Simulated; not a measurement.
Formation energies at 0 K from DFT-LDA with PAW potentials, against the elements in the same set-up, with no fitted corrections:

```
phase                                         ΔH_f (eV/atom)
--------------------------------------------  --------------
TaSe3, P2_1/m (Pearson symbol mP16)                   -0.705
Ta2Se, P4/nmm (Ta on 2c, Ta on 2c, Se on 2c)          -0.488
TaSe2, CdI2 type                                      -0.823
```

Task: Is TaSe2, CdI2 type stable against these phases and the elements?

Result: The lowest competing mixture is 0.80 TaSe3 + 0.20 Ta2Se (fractions of atoms) at -0.661 eV/atom, so it lies 162 meV/atom below it and is stable within this set. The full set behind this holds at least three quarters of the ordered compounds of these elements in the selection from the Crystallography Open Database that was checked; others could change the result.

Not the usual ambient phase: TaSe2, CdI2 type. Standing as an ambient phase not checked: TaSe3, P2_1/m (Pearson symbol mP16); Ta2Se, P4/nmm (Ta on 2c, Ta on 2c, Se on 2c). Weakly bound layers, chains or molecules computed without a dispersion correction, so cells and soft constants are ill determined: TaSe2, CdI2 type; TaSe3, P2_1/m (Pearson symbol mP16); Ta2Se, P4/nmm (Ta on 2c, Ta on 2c, Se on 2c). All cells were relaxed under the symmetry of their starts (and spin orders); stability against distortions was not tested throughout. Rows with no word on spin ran without spin polarisation. Scalar-relativistic: spin–orbit coupling is off unless named, which matters more the heavier the elements.

Potentials: the later of the program's two PAW sets.

Formation energies count from the lowest solids of the elements computed at the same level, not from gases.
